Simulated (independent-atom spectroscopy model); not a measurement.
Simulated: refractive index n = 1 − δ + i β from Henke atomic scattering factors, independent atoms; the tables cover 30 eV to 30 keV.

The intended calculation: Ce₂Ge₃Rh, density 7.769 g/cm³, photon energy 4510.8 eV.

**Question.** The run returned δ = 6.419e-06 and β = 7.402e-07. What was wrong with the input?

**Answer.** The density was typed ten times too small, and δ and β scale with it. The sound input gives δ = 6.419e-05 and β = 7.402e-06. The typed input was:

```yaml
formula: Ce2Ge3Rh
density: 0.7769   # g/cm3
photon_energy: 4510.8   # eV
```
